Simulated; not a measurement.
# ZrOs: clamped-ion strain scan

Level of theory: DFT PBE, scalar-relativistic, plane waves, PAW. Settings: plane waves to 420 eV, k-mesh 14×14×14 (Γ-centred), Gaussian smearing 0.15 eV. Spin–orbit coupling is left out, which can shift energies with elements as heavy as these. No spin polarisation. Energies are free energies at this smearing, counted from the undisturbed cell; pressure is positive in compression.

The undisturbed cell (as given, not relaxed at this level; it stands at 3.8 GPa, and it needn't be the usual structure):

```
Zr Os
1.0
     3.26300    0.00000    0.00000
     0.00000    3.26300    0.00000
     0.00000    0.00000    3.26300
Zr Os
1 1
Direct
  0.50000 0.50000 0.50000
  0.00000 0.00000 0.00000
```

The cell is strained by ε times the Voigt pattern (0, 0, 0, 0, 0, 1) (xx, yy, zz, yz, xz, xy; engineering shear) with fractional coordinates fixed. The cell is metallic on the mesh throughout.

```csv
ε,ΔE (meV/atom),"stress summed along the pattern (GPa, tension positive)",pressure (GPa)
-0.1500,124.6,-15.32,7.9
-0.0750,30.2,-7.34,4.8
0.0000,0.0,0.00,3.8
0.0187,1.9,1.80,3.9
0.0375,7.5,3.62,4.1
0.0562,16.9,5.46,4.4
0.0937,47.5,9.26,5.4
0.1125,68.9,11.24,6.1
0.1312,94.5,13.26,6.9
```

By symmetry 0.1500 repeats -0.1500, -0.1125 repeats 0.1125, 0.0750 repeats -0.0750, -0.0375 repeats 0.0375 in energy, with the opposite slope along the path.

Time and hardware: 9 of the runs behind this (PBE single point; inputs of 2 atoms) took 1.2 to 5.1 s of wall time each (median 4 s), on one thread (processor not recorded). The program was a development build.
